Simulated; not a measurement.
Zr:
```xyz
1
Lattice="2.9103 0.0000 0.0000 -1.4552 2.5204 0.0000 0.0000 0.0000 26.0000" Properties=species:S:1:pos:R:3 pbc="T T F"
Zr     0.0000     0.0000    13.0000
```
The layer is periodic in x and y and isolated along z.

Relaxed with r²SCAN+D4. Special points in fractions of this cell's reciprocal vectors: Γ (0.000, 0.000, 0.000); M (0.500, 0.000, 0.000); K (0.333, 0.333, 0.000).

Task: List the band energies nearest the Fermi level at these points for the unnamed program at the r²SCAN+D4 level (PAW).

Result: In eV from the Fermi level; about four levels below and three above (degenerate sets whole), none deeper than 8.9 eV; points with the same levels are listed once.

```csv
k,below,above
Γ,-4.13 -0.38,0.37 1.62 1.62
M,-2.69 -1.34,2.77 3.53 3.77
K,–,0.20 0.20 0.53 0.53
```

Space group P6/mmm (flat triangular-type). The layer was typed in or built on a layer type; whether it exists free-standing was not checked. It is flat by the symmetry kept. Symmetry was held in the r²SCAN+D4 relaxation; whether a distortion lowers the energy is not shown. The workflow began spin-polarised and lost its moments. The cell computed holds one atom, so no antiferromagnetic order was within reach. The pairwise dispersion correction was not fitted to metals. Spin–orbit coupling is left out wherever it is not named.

Potentials: the later of the program's two PAW sets.
